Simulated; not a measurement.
CsCl-type ThAs

The computed numbers are results of PBEsol, scalar-relativistic (no spin polarisation) in a plane-wave PAW code at 420 eV, Γ-centred 10×10×10 mesh, 0.05 eV Gaussian smearing. The datasets are the program's generated set soft_2.

```cif
data_structure
_symmetry_space_group_name_H-M 'Pm-3m'
_symmetry_Int_Tables_number 221
_cell_length_a 3.6013
_cell_length_b 3.6013
_cell_length_c 3.6013
_cell_angle_alpha 90.000
_cell_angle_beta 90.000
_cell_angle_gamma 90.000
_cell_volume 46.71
loop_
_atom_site_label
_atom_site_type_symbol
_atom_site_symmetry_multiplicity
_atom_site_Wyckoff_symbol
_atom_site_fract_x
_atom_site_fract_y
_atom_site_fract_z
_atom_site_occupancy
Th1 Th 1 a 0.00000 0.00000 0.00000 1
As1 As 1 b 0.50000 0.50000 0.50000 1
```

The start was a prototype's sites filled with these elements. The Crystallography Open Database lists the compound in space group Fm-3m (rock salt), so this is a trial structure.

The cell above was scaled in volume, its shape and atoms being fixed by the lattice's symmetry. Energies are counted from the cell above.

| V (Å³/atom) | ΔE (meV/atom) | P from the stress (GPa) |
| --- | --- | --- |
| 22.419 | 13.23 | 4.73 |
| 22.886 | 3.17 | 2.24 |
| 23.353 | 0.00 | 0.00 |
| 23.820 | 3.05 | -2.03 |
| 24.287 | 11.72 | -3.85 |

Problem. Do the energies and the pressures agree? Compare −ΔE/ΔV between neighbouring points (1 meV/Å³ = 0.1602 GPa) with the mean of their pressures.

Solution. 
```
interval (Å³/atom)  −ΔE/ΔV (GPa)  mean P (GPa)
    22.42 to 22.89           3.5           3.5
    22.89 to 23.35           1.1           1.1
    23.35 to 23.82          -1.0          -1.0
    23.82 to 24.29          -3.0          -2.9
```
They differ by 0.03 GPa at most.

Problem. What do the two routes give for V0, B0 and B0′?

Solution. A third-order Birch–Murnaghan fit of the energies: V0 = 23.35 Å³/atom, B0 = 107 GPa, B0′ = 4.1. A polynomial of P in ln V, with B = −dP/d ln V at P = 0: V0 = 23.35 Å³/atom, B0 = 106 GPa, B0′ = 4.1.

B0·V0 = 106.6 GPa × 23.35 Å³ = 15.54 eV/atom sets the scale: near the minimum ΔE ≈ ½ B0 V0 x², with x = V/V0 − 1, and a pressure of 1.1 GPa squeezes the volume by about 1 %. At the ends of the curve: x = −4.0 % predicts 12.3 meV/atom and the run gives 13.2; x = +4.0 % predicts 12.5 meV/atom and the run gives 11.7. Compression costs more and expansion less than the parabola says, since the crystal stiffens as it shrinks; B0′ measures that.

Scalar-relativistic only: spin–orbit splittings of the heavy atoms' levels are missing. The cell is a metal with an odd number of electrons, and spin polarisation wasn't tried.

Run times: 5 of the runs behind this (PBEsol single point; inputs of 2 atoms) took 1.5 to 5.7 s of wall time each (median 1.8 s), on 4 threads (processor not recorded). The program was a development build.
